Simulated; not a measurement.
## PtS-type AcC

The computed numbers are results of PBEsol, scalar-relativistic (no spin polarisation) in a plane-wave PAW code at 600 eV, Γ-centred 8×8×6 mesh, 0.05 eV Gaussian smearing; PAW files: the program's generated set soft_2.

```
Ac C
1.0
     3.95963    0.00000    0.00000
     0.00000    3.95963    0.00000
     0.00000    0.00000    6.75556
Ac C
2 2
Direct
  0.00000 0.50000 0.00000
  0.50000 0.00000 0.50000
  0.00000 0.00000 0.25000
  0.00000 0.00000 0.75000
```

The start was a prototype's sites filled with these elements, not a measured cell.

The cell has space group P4_2/mmc (read at 0.01 Å). In it the stress is -0.06, -0.06, -0.08, 0.00, 0.00, 0.00 GPa and the largest force component 0.000 eV/Å. Each change below starts from this cell, without further relaxation. Stress is in GPa, positive in compression, in the order xx, yy, zz, yz, xz, xy; energies are counted from the cell above and are free energies with the smearing's entropy, which match forces and stress in a metal.

What happens when atom 3 (C) is moved by 0.12 Å along y?

The energy changes by -0.6 meV per cell, and the force on it along the shift is -0.0233 eV/Å (−F/u = 0.19 eV/Å²). Stress: -0.09, -0.03, -0.11, -0.59, 0.00, 0.00.
```
atom  Fx (eV/Å)      Fy      Fz
 Ac1      0.000   0.331  -0.067
 Ac2      0.000  -0.216  -0.014
  C3      0.000  -0.023   0.094
  C4      0.000  -0.092  -0.013
```
In a harmonic crystal the energy would rise by −½F·u = ½ × 0.19 × 0.12² eV = 1.4 meV, so the response isn't harmonic at this size, the electronic state shifts or, in a metal, the mesh is too coarse for so small an energy.

What stress follows from an engineering strain of 1 % in xx, atoms carried along?

-0.74, -0.37, -0.61, 0.00, 0.00, 0.00 GPa; the energy changes by 2.7 meV per cell.
```
atom  Fx (eV/Å)     Fy      Fz
 Ac1      0.000  0.000   0.000
 Ac2      0.000  0.000   0.000
  C3      0.000  0.000   0.047
  C4      0.000  0.000  -0.047
```
The change of the stress over the strain gives a clamped-atom stiffness of about 68 GPa for this component, a secant value that lies under the elastic constant in tension and over it in compression, by several per cent for each per cent of strain.
In a harmonic crystal the energy would rise by V(½Cε² − σ₀ε), with σ₀ the stress of the unstrained cell, = 2.7 meV, which matches.

No spin–orbit coupling, a notable omission for heavy elements.

Cost: 3 timed runs behind this (PBEsol single point; inputs of 4 atoms) took 8.7 to 30 s of wall time each, on 4 threads (processor not recorded). Launch command: `dft run input.yaml --threads 4 --pin off --max-ram 4096MiB --backend cpu --events-out ev --progress --plain --runs-dir out`. The program was a development build.
